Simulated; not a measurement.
TiTe$_{2}$ in space group R-3m (No. 166; Ti on 3a, Te on 6c), PBE (plane waves, PAW), all energies at zero smearing, with the estimated change up to a 700 eV cutoff added, with one set of potentials and settings (totals compare only within such a set). Cell of 3 atoms (1 Ti, 2 Te): -16461.680 eV.

```csv
element,reference phase,E (eV/atom)
Ti,"P6/mmm, 3 atoms in the cell",-2499.6739
Te,"P3_221, 3 atoms in the cell",-6979.9590
```

Formation energy per atom, worked out: (-16461.680 − 1×(-2499.6739) − 2×(-6979.9590))/3 = -0.696 eV/atom (-67 kJ per mol of atoms), at 0 K, without zero-point energy or fitted corrections.

The cell is a constructed one: a structure type filled with these elements; neither database checked (COD, Materials Project) lists it. COD files the formula under space group No. 164, so this cell is another polymorph or a model. Whether it is the stable phase at ambient conditions was not checked. The cell was relaxed with PBE under the symmetry of its start; whether a distortion lowers the energy is not shown. The run is not spin-polarised. A crystal of weakly bound layers computed without a dispersion correction: the cell and the soft elastic constants depend strongly on that. The references are the lowest solids computed at this level, not always the standard phases. Spin–orbit coupling is left out wherever it is not named.

Potentials: the later of the program's two PAW sets.
